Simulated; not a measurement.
SiGe:
```cif
data_Ge2Si2
_chemical_formula_sum 'Ge2 Si2'
_space_group_name_H-M_alt 'P63mc'
_space_group_IT_number 186
_space_group_name_Hall 'P 6c -2c'
_cell_length_a 3.91113
_cell_length_b 3.91113
_cell_length_c 6.45356
_cell_angle_alpha 90.000
_cell_angle_beta 90.000
_cell_angle_gamma 120.000
loop_
_atom_site_label
_atom_site_type_symbol
_atom_site_symmetry_multiplicity
_atom_site_Wyckoff_symbol
_atom_site_fract_x
_atom_site_fract_y
_atom_site_fract_z
_atom_site_occupancy
Ge1 Ge 2 b 0.33333 0.66667 0.49974 1
Si1 Si 2 b 0.33333 0.66667 0.12546 1
```

Relaxed at zero pressure with HSE06 (plane waves, PAW).

The volume is raised by 9 % and shape and atoms relax at that volume. What pressure results, and how do the axes share the change?

-6.1 GPa; a 2.9 %, b 2.9 %, c 2.9 %; the energy rises by 39 meV/atom.

The gap sampled on the k-mesh is 0.98 eV before. And after?

0.80 eV.

Give the new structure.


Space group P6₃mc (No. 186); a = 4.026 Å, b = 4.026 Å, c = 6.638 Å, α = 90.00°, β = 90.00°, γ = 120.00°

| atom | site | symmetry | x | y | z |
|---|---|---|---|---|---|
| Ge | 2b | 3m. | 0.6667 | 0.3333 | 0.0000 |
| Si | 2b | 3m. | 0.3333 | 0.6667 | 0.1252 |

The phase is kept; no other phase was compared at this pressure.

Space group P6_3mc (wurtzite). A made-up cell: these elements were put on the sites of a structure type; the Crystallography Open Database copy checked does not list it. Whether it is the stable phase at ambient conditions was not checked. The HSE06 relaxation kept the symmetry of its start; whether a distortion lowers the energy is not shown. Spin–orbit coupling is left out wherever it is not named.

Potentials: the later of the program's two PAW sets.
